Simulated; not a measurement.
# How far is this In2BiF3 from the hull?

Level of theory: DFT PBE, scalar-relativistic, plane waves, PAW. Settings: cutoff 420 eV, Γ-centred meshes spaced at most about 0.3 Å⁻¹, and about 0.25 Å⁻¹ or finer for metals (2π included), Gaussian smearing. No spin polarisation.

Formation energies are uncorrected and refer to the elements' standard structures at the same level (F₂ as a molecule).

All energies are static (0 K, no zero-point motion). These runs have no spin–orbit coupling, which can matter for Bi.

The competitors are the elements and 9 reference phases of this chemical system (from databases or known types, among them BiF3, BiF5, In2Bi, In3Bi, In4Bi, In5Bi3, InBi, InBi3), relaxed at the same level; other known phases may be missing.

The candidate was reached from: ordered mixture on the cation sites of rock salt.

```
In Bi F
1.0
     3.33797    0.00000    0.00000
    -1.66898    2.89077    0.00000
     0.00000    0.00000   12.05961
In Bi F
2 1 3
Direct
  0.33333 0.66667 0.65859
  0.66667 0.33333 0.34141
  0.00000 0.00000 0.00000
  0.00000 0.00000 0.50000
  0.33333 0.66667 0.16013
  0.66667 0.33333 0.83987
```

The lowest competing mixture at this composition:

```tsv
phase	space group	source	share of atoms	ΔE_f (eV/atom)
InBi	P4/nmm (No. 129)	Materials Project	0.3333	-0.006
InF3	R-3c (No. 167)	COD	0.6667	-2.493
```

Task: What are the hull's energy here, the candidate's formation energy and its margin?

Result: The hull lies at -1.664 eV/atom, the weighted sum of the last column. The candidate has -1.376 eV/atom, which is 0.29 eV/atom above it. The candidate matches no cell in the subsets of the Crystallography Open Database and the Materials Project at hand. A phase this far over the hull is unlikely to be made.
